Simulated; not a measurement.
Ga2O3 in space group C2/m (No. 12; Pearson symbol mS20) under volume change, plane-wave PAW PBEsol, shape and atoms relaxed at each volume.

```tsv
V (Å³/atom)	E − E(relaxed) (meV/atom)	P (GPa)	gap on the k-mesh (eV)
9.608	50.4	16.58	2.90
9.925	21.9	11.52	2.71
10.242	…	…	…
10.558	0.0	0.02	2.23
10.875	…	…	…
11.192	18.1	-8.75	1.79
11.509	38.9	-12.21	1.58
```

Q: What belongs in the gaps?

A: 
- 10.875, E − E(relaxed) (meV/atom): 4.7
- 10.875, P (GPa): -4.69
- 10.875, gap on the k-mesh (eV): 2.00
- 10.242, E − E(relaxed) (meV/atom): 5.3
- 10.242, P (GPa): 5.45
- 10.242, gap on the k-mesh (eV): 2.46

Q: What does a third-order Birch–Murnaghan fit give for V₀, B₀ and B′?

A: V₀ = 10.58 Å³/atom, B₀ = 162 GPa, B′ = 2.0. The low B′ doesn't describe the crystal near equilibrium: between 9.925 and 9.608 Å³/atom the structure distorts (the c axis lengthens although the volume shrinks) and pressure rises more slowly, which one smooth equation of state can't follow. A fit for equilibrium properties should leave out the most compressed point.

Q: How does the gap respond to pressure near equilibrium?

A: dE_g/d ln V ≈ -7.5 eV, so dE_g/dP = −(dE_g/d ln V)/B₀ ≈ 46 meV/GPa (for the gap sampled on this mesh).

The cell was relaxed with PBEsol under the symmetry of its start. Scalar-relativistic: spin–orbit coupling is off unless named, which matters more the heavier the elements.

Potentials: the later of the program's two PAW sets.
